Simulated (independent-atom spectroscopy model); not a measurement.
Computed as the mass-weighted sum of elemental attenuation coefficients from the Elam tables. Densities come from database cells, mostly DFT-relaxed, and some compounds are hypothetical. Photon energy 20 keV.

Question: Which material comes closest to a target of 0.026 for narrow-beam half-value layer (mm)?
A. Tb₇RhBr₁₂ (5.545 g/cm³)
B. Sm₄Mg₃Co₂ (5.817 g/cm³)
C. Hf₂CoCuSn₂ (10.704 g/cm³)
D. SrLi₂SnS₄ (3.296 g/cm³)
E. MgAu₃ (14.759 g/cm³)
F. Ho₃Pd₂ (10.055 g/cm³)

Answer: A. The values are MgAu₃ 0.00620; Hf₂CoCuSn₂ 0.0152; Ho₃Pd₂ 0.0173; Tb₇RhBr₁₂ 0.0263; Sm₄Mg₃Co₂ 0.0341; SrLi₂SnS₄ 0.0814.
